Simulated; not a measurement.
ZrGeS in space group P4/nmm (No. 129; Zr on 2c, S on 2c, Ge on 2a) at seven volumes, PBE (plane waves, PAW), shape and atoms relaxed at each. One row is withheld.

| V (Å³/atom) | P (GPa) |
|---|---|
| 16.330 | 13.84 |
| 16.868 | 8.44 |
| 17.407 | 3.86 |
| 17.945 | 0.00 |
| 18.483 | -3.29 |
| 19.022 | -6.08 |
| 19.560 | ? |

Fit the shown pressures and predict the withheld one.

P = (3/2)B₀(x^(7/2) − x^(5/2))[1 + (3/4)(B′ − 4)(x − 1)] with x = (V₀/V)^(2/3). Least squares on the six rows gives V₀ = 17.944 Å³/atom, B₀ = 119 GPa, B′ = 4.49. At V = 19.560, x = 0.9441 and P = -8.46 GPa. The run itself gave -8.42 GPa.

The workflow started from an entry of the Crystallography Open Database (COD). Whether it is the stable phase at ambient conditions was not checked. The cell was relaxed with PBE under the symmetry of its start; whether a distortion lowers the energy is not shown. The run is not spin-polarised.

Potentials: the later of the program's two PAW sets.
